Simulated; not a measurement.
FeBiO3, first-principles data

FeBiO3:
```
CELL_PARAMETERS angstrom
      0.00000     3.89454     3.89454
      3.89454     0.00000     3.89454
      3.89454     3.89454     0.00000
ATOMIC_POSITIONS crystal
  Bi 0.75000 0.75000 0.75000
  Fe 0.00000 0.00000 0.00000
  O  0.25000 0.75000 0.75000
  O  0.25000 0.25000 0.75000
  O  0.25000 0.75000 0.25000
  Bi 0.25000 0.25000 0.25000
  Fe 0.50000 0.50000 0.50000
  O  0.75000 0.25000 0.25000
  O  0.75000 0.75000 0.25000
  O  0.75000 0.25000 0.75000
```
The run is spin-polarised; directions of the spins, atom by atom: 0 ↑ 0 0 0 0 ↓ 0 0 0.

Space group Pm-3m (No. 221), cubic perovskite; conventional cell a = 3.895 Å, b = 3.895 Å, c = 3.895 Å, α = 90.00°, β = 90.00°, γ = 90.00°.

Method: plane-wave PAW r²SCAN. Geometry: relaxed at this level of theory. Other levels are named where they apply.

### Cell and energy

- Volume per atom = 11.81 Å³
- Density = 8.79 g/cm³
- Formation energy from the elements (no fitted shifts) = -1.24 eV/atom

### Electronic structure

- Band gap = 0.26 eV (indirect)
- Valence-band maximum = at L
- Conduction-band minimum = at X (3 equivalent valleys)
- Smallest direct gap on the standard path = 0.78 eV
- Electron effective mass = 0.17, 0.27, 0.27 mₑ (principal values)

### Magnetism

- Magnetic order: antiferromagnetic
- Net moment: 0.00 μB per atom

### Mechanics

Bulk modulus (Birch–Murnaghan fit): 188 GPa
Pressure derivative B′: 4.3

### Charges

- Bader charges: Bi +1.94, Fe +1.86, O -1.26 e

The cell is a constructed one: a structure type filled with these elements; neither database checked (COD, Materials Project) lists it. It is not the phase usual at ambient conditions (space group No. 161). The r²SCAN relaxation kept the symmetry of its start, as lowered by the spin order; its stability against distortions is not shown here. Spin order of the final state: antiferromagnetic, chosen from 4 collinear starts compared on coarse meshes (ties went to the first, and starts can fall back to one state), not a proven ground state. Other orbital occupations within this spin state were not tried. No Hubbard U is applied. Point labels and valley counts follow the cell and symmetry of the run, lower than the named group. The references are the lowest solids computed at this level, not always the standard phases (solids in place of the gases). Spin–orbit coupling is left out wherever it is not named.

Potentials: the later of the program's two PAW sets.
